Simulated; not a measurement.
**Structure map: energy, volume and gap of polymorphs**

A short materials screen. Relaxing one composition in several structure types shows which are competitive, which pressure would favour, and how volume and gap change with structure.

The reference row is YGe, NbAs type, I4₁/amd. The reference is the lowest phase computed, which need not be the stable form in nature.

Data:

Methods, by column: energy: PBE, total energy at 0 K with the change to a 700 eV cutoff added (comparable within one formula alone); volume per atom: PBE, relaxed cell; gap: PBE; bulk modulus: PBE, equation-of-state fit.

The figures follow from the printed values by these rules: ΔE = E − E_ref; ΔV = V − V_ref; temperature scale ΔE/k_B = 11.605 K/meV × ΔE.

| crystal | E (eV/atom) | V (Å³/atom) | gap (eV) | B₀ (GPa) | ΔE (meV/atom) | ΔV (Å³/atom) | ΔE/k_B (K) |
|---|---|---|---|---|---|---|---|
| YGe, WC type, P-6m2 | −4072.313 | 25.31 | 0.00 | 53.7 | 227.0 | 2.15 | 2600 |
| YGe, CoSn type, P6/mmm | −4072.129 | 29.44 | 0.00 | 50.3 | 411.0 | 6.28 | 4800 |
| YGe, NbAs type, I4₁/amd, reference | −4072.540 | 23.16 | 0.00 | 65.9 | 0.0 | 0.00 | 0 |
| YGe, NiAs type | −4072.400 | 25.95 | 0.00 | 58.5 | 140 | 2.79 | 1600 |

Model phases, started by placing the elements on a structure type or from a typed cell, with no claim that they are known: YGe, WC type, P-6m2; YGe, CoSn type, P6/mmm; YGe, NbAs type, I4₁/amd; YGe, NiAs type. No gap (0.00) means none at this level, which can close a small real gap. Spin–orbit coupling is left out unless named.

Worked example:

Worked for YGe, WC type, P-6m2:

- ΔE = 1000 × (−4072.313 − (−4072.540)) = 227.0 meV/atom
- ΔV = 25.31 − 23.16 = 2.15 Å³/atom
- ΔE/k_B: 11.605 × 227.0 = 2600 K

Result:

In order of ΔE, lowest first: YGe, NbAs type, I4₁/amd (0.0 ± 5.0), YGe, NiAs type (140 ± 5.0), YGe, WC type, P-6m2 (227.0 ± 5.0), YGe, CoSn type, P6/mmm (411.0 ± 5.0). The ± follows from allowances picked for this note (energy 0.004 eV/atom, 3 meV/atom on the figure itself), carried to first order and added in quadrature, each row's own inputs moving alone; ≈ joins neighbours closer than their two ± added in quadrature.

The trade-off between low ΔE and low volume per atom leaves these rows undominated: YGe, NbAs type, I4₁/amd (0.0, 23.16). The reference is on the front.

No row is clearly denser than the reference, so pressure favours none of them.

Caveats:

Vibrational free energy is left out, and phases that were not computed could lie lower. Rows are a sample of the computed phases of this formula. Limits of the draw: a spread of over 30 meV/atom, none over 0.9 eV/atom above the reference, within 8 meV/atom of the lowest or within 3 meV/atom of a neighbour. As a rule kept out of such tables: 4f compounds, open-shell compounds run without a Hubbard term, cells found unstable in the tests at hand, cells close to a higher symmetry, and runs set to a pressure or over 12 % in volume from the crystal's fullest run.
